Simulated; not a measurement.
Magnetic orders of Mg₂Ti

Level of theory: DFT PBE, scalar-relativistic, plane waves, PAW.

```xyz
6
Lattice="4.5885 -2.7331 0.0000 4.5885 2.7331 0.0000 -2.6525 0.0000 4.9401" Properties=species:S:1:pos:R:3 pbc="T T T"
Mg    4.1313   -0.4825    3.6939
Mg    1.0670   -0.4825    3.7163
Mg    5.4575    0.4825    1.2238
Mg    2.3933    0.4825    1.2462
Ti    3.9254   -2.3033    1.2350
Ti    2.5991    2.3033    3.7051
```

- plane-wave cutoff: 420 eV
- Γ-centred k-mesh: 8×8×8
- occupation rule: Gaussian smearing, 0.1 eV
- list of starting moments (μB, in atom order): 0 0 0 0 1 1
- check for lower electronic states after the SCF: off

All runs keep this geometry, which isn't relaxed for the lowest state (largest force there 0.065 eV/Å, pressure -0.2 GPa) and needn't be a stable compound; relaxing each order can shift differences of a few meV. Signs run over the atoms with starting moments. The large starts are 0 0 0 0 2.5 2.5 μB. The small starts are 0 0 0 0 0.5 0.5 μB. Site moments are spin moments in atom-centred spheres that scale with the neighbour distance. The states are those that the runs reached from these starts; a lower one can exist.

Question: Starts tried: no spin; ferromagnetic; large parallel starting moments; antiferromagnetic in the cell, signs +-; small parallel starting moments. Which state comes out lowest, and what are the moments?

Answer: The lowest state is ferromagnetic, reached from the start “ferromagnetic” and the start “large parallel starting moments” and the start “small parallel starting moments”, with site moments (μB) Ti +0.99 (×2).

| start | ends | energy above lowest (meV/atom) | site moments (μB) | gap on mesh (eV) | P (GPa) |
| --- | --- | --- | --- | --- | --- |
| no spin | non-magnetic | 12.5 | none over 0.05 | metal | -0.9 |
| ferromagnetic | ferromagnetic | 0.00 | Ti +0.99 (×2) | metal | -0.2 |
| large parallel starting moments | ferromagnetic | 0.00 | Ti +0.99 (×2) | metal | -0.2 |
| antiferromagnetic in the cell, signs +- | antiferromagnetic | 10.6 | Ti +0.51, Ti -0.51 | metal | -0.8 |
| small parallel starting moments | ferromagnetic | 0.00 | Ti +0.99 (×2) | metal | -0.2 |

Cost: 5 runs of about 15 core-minutes in all, on Arm Neoverse V1 (shared hosts).